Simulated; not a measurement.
According to plane-wave PAW PBE, ScAu in the CsCl type structure (Pm-3m) relaxes to a = 3.406 Å. Its formation energy from the elements is -0.82 eV/atom, with no fitted shifts.

Electronic character: metallic (no gap).

The workflow started from a Materials Project entry (that database holds measured and hypothetical structures alike); the Crystallography Open Database files this formula in space group No. 221, but the cells were not matched. Its standing as an ambient phase is unchecked. Symmetry was held in the PBE relaxation; its stability against distortions is not shown here. The run is not spin-polarised. The references are the lowest solids computed at this level, not always the standard phases. Spin–orbit coupling is left out wherever it is not named.

Potentials: the later of the program's two PAW sets.
